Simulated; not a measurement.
Which starts lead to the lowest Ge3P5 cell?

Level of theory: DFT PBE, scalar-relativistic, plane waves, PAW. Each cell gets a short relaxation within its symmetry: 420 eV, a coarse mesh through Γ, smearing of 0.2 eV, at most 16 steps to 0.08 eV/Å and 0.8 GPa. No spin polarisation. Energies are free energies per atom, good to about 0.1 eV/atom between metallic cells, end volumes are rough, and groups of ends are read at 0.1 Å.

The candidates are structure types from databases with the species swapped, cells proposed by chemical analogy and random cells on Wyckoff sites, with guessed sizes.

| # | made from | sites | V start (Å³/atom) |
| --- | --- | --- | --- |
| 1 | proposed by analogy (R3m) | Ge 9b; P 3a, 9b, 3a | 18.8 |
| 2 | random sites (P6/mmm) | Ge 2d, 1b; P 4h, 1a | 22.6 |
| 3 | random sites (P3m1) | Ge 3d; P 1b, 3d, 1c | 22.2 |
| 4 | Ga3Pt5 cell (Cmmm) | Ge 2a, 4j; P 2b, 4e, 4h | 17.3 |
| 5 | random sites (Amm2) | Ge 2a, 4d; P 2a, 8f | 20.6 |
| 6 | random sites (Immm) | Ge 2a, 2d, 2b; P 8n, 2c | 22.1 |
| 7 | proposed by analogy (R3m) | Ge 9b; P 9b, 3a, 3a | 18.8 |
| 8 | Yb3Si5 cell (P-62m) | Ge 3f; P 2d, 3g | 23.6 |
| 9 | V3Rh5 cell (Amm2) | Ge 2a, 2b, 2b; P 2a, 4e, 4d | 19.6 |
| 10 | Zn5Pd3 cell (P4/mmm) | Ge 2h, 1d; P 2g, 2g, 1c | 18.8 |
| 11 | Ti3Pd5 cell (P4/mmm) | Ge 2h, 1b; P 2g, 2h, 1a | 20.8 |
| 12 | random sites (P-4m2) | Ge 2e, 1a; P 1d, 4k | 22.3 |
| 13 | random sites (C2/m) | Ge 4i, 2c; P 4i, 2b, 4f | 22.9 |
| 14 | random sites (P4/mmm) | Ge 1b, 2e; P 2f, 1c, 2g | 23.9 |
| 15 | random sites (P4mm) | Ge 1a, 2c; P 4f, 1b | 23.0 |
| 16 | random sites (P6mm) | Ge 2b, 1a; P 3c, 2b | 23.9 |
| 17 | proposed by analogy (P-3m1) | Ge 2d, 2d, 2c; P 2c, 2d, 2c, 2d, 2d | 21.1 |
| 18 | random sites (P6/mmm) | Ge 2e, 1a; P 3f, 2c | 22.7 |
| 19 | random sites (P-62m) | Ge 3g; P 2e, 3f | 21.8 |
| 20 | random sites (P4/mmm) | Ge 2f, 1a; P 2e, 2g, 1c | 19.8 |
| 21 | random sites (I4/mmm) | Ge 4e, 2b; P 4d, 2a, 4c | 20.6 |
| 22 | random sites (I-43m) | Ge 6b; P 8c, 2a | 20.2 |
| 23 | random sites (Pm-3m) | Ge 3d; P 3c, 1b, 1a | 21.1 |
| 24 | Ti3Al5 cell (P4/mmm) | Ge 1b, 1c, 1d; P 4i, 1a | 20.6 |
| 25 | random sites (I4/mmm) | Ge 4d, 2b; P 4e, 4c, 2a | 21.1 |
| 26 | random sites (P-62m) | Ge 3g; P 3g, 2e | 24.3 |
| 27 | Ti3Al5 cell (Pmmm) | Ge 2r, 1h; P 1c, 1a, 1f, 2s | 20.7 |
| 28 | Al3Ni5 cell (Cmmm) | Ge 2b, 4j; P 2a, 4e, 4h | 18.4 |
| 29 | random sites (I4/mmm) | Ge 2b, 4d; P 8f, 2a | 19.1 |
| 30 | random sites (I4/mmm) | Ge 4e, 2a; P 8f, 2b | 20.8 |
| 31 | proposed by analogy (Pm-3m) | Ge 3c; P 1b, 3d, 1a | 18.8 |
| 32 | random sites (Pmmm) | Ge 1c, 2m; P 4w, 1f | 23.3 |
| 33 | Fe5Co3 cell (Im-3m) | Ge 6b; P 2a, 8c | 19.1 |
| 34 | random sites (F-43m) | Ge 4b, 4a, 4c; P 16e, 4d | 21.0 |
| 35 | random sites (P6mm) | Ge 3c; P 3c, 2b | 20.8 |

Question: Which candidates end lowest after the short relaxation, and how do the others rank?

Answer: The lowest end has space group R3m (No. 160) and 18.1 Å³/atom; only candidate 7 reaches it. The lowest start before relaxing, candidate 17, ends close behind. 5 other ends lie within 0.1 eV/atom of it, so the top isn't resolved yet.

| # | E start (eV/atom) | E end (eV/atom) | end group | V end (Å³/atom) | finished | same end as |
| --- | --- | --- | --- | --- | --- | --- |
| 7 | 0.06 | 0.00 | R3m | 18.1 | yes | - |
| 17 | 0.04 | 0.02 | P-3m1 | 21.9 | yes | - |
| 25 | 0.82 | 0.04 | I4/mmm | 16.8 | yes | - |
| 31 | 0.10 | 0.05 | Pm-3m | 17.1 | yes | - |
| 23 | 0.24 | 0.05 | Pm-3m | 17.1 | yes | 31 |
| 21 | 2.71 | 0.07 | I4/mmm | 16.8 | yes | - |
| 1 | 0.38 | 0.07 | R3m | 22.4 | yes | - |
| 6 | 4.82 | 0.10 | I4/mmm | 16.9 | yes | - |
| 3 | 0.94 | 0.21 | P3m1 | 20.6 | yes | - |
| 22 | 0.96 | 0.26 | I-43m | 18.2 | yes | - |
| 27 | 0.75 | 0.32 | Pmmm | 17.3 | yes | - |
| 19 | 1.34 | 0.34 | P-62m | 23.6 | yes | - |
| 29 | 0.67 | 0.35 | I4/mmm | 16.9 | yes | - |
| 8 | 0.65 | 0.36 | P-62m | 17.5 | yes | - |
| 9 | 0.68 | 0.38 | Amm2 | 17.9 | stopped early | - |
| 11 | 0.68 | 0.39 | P4/mmm | 18.8 | yes | - |
| 10 | 0.57 | 0.40 | P4/mmm | 17.7 | yes | - |
| 15 | 0.92 | 0.42 | P4mm | 19.7 | yes | - |
| 13 | 1.21 | 0.44 | C2/m | 18.8 | stopped early | - |
| 4 | 0.57 | 0.45 | Cmmm | 16.7 | yes | - |
| 28 | 0.59 | 0.46 | Cmmm | 16.7 | yes | 4 |
| 35 | 1.18 | 0.47 | P6mm | 21.0 | yes | - |
| 24 | 0.77 | 0.48 | P4/mmm | 16.9 | yes | - |
| 33 | 0.58 | 0.49 | Im-3m | 16.4 | yes | - |
| 2 | 1.57 | 0.53 | P6/mmm | 17.3 | yes | - |
| 16 | 0.63 | 0.54 | P6mm | 20.4 | yes | - |
| 32 | 1.85 | 0.55 | Pmmm | 27.3 | yes | - |
| 5 | 6.21 | 0.56 | Amm2 | 22.0 | stopped early | - |
| 12 | 3.94 | 0.63 | P-4m2 | 24.7 | yes | - |
| 20 | 1.62 | 0.69 | P4/mmm | 21.7 | yes | - |
| 26 | 11.95 | 0.69 | P-62m | 35.6 | yes | - |
| 14 | 1.82 | 0.74 | P4/mmm | 21.7 | yes | - |
| 18 | 3.54 | 1.04 | P6/mmm | 42.9 | yes | - |
| 30 | 2.39 | 1.18 | I4/mmm | 28.7 | yes | - |
| 34 | 4.94 | 1.41 | F-43m | 31.7 | yes | - |

Energies count from the lowest end; groups are read at 0.1 Å. Cells stopped early, at the step cap or the time limit, are upper bounds. Ends are matched loosely, so a merged end can be a slightly distorted copy, and ends listed apart can be strained forms of one structure.

Weakly bound directions are ill-defined at this level, which has no dispersion term (P-3m1), and this can change margins and order among such cells. The runs shown took about 28 CPU minutes on Intel(R) Xeon(R) Platinum 8488C (Sapphire Rapids), a shared host. Some structure types and database cells were kept out of the candidates from the start, so a known form may be missing.
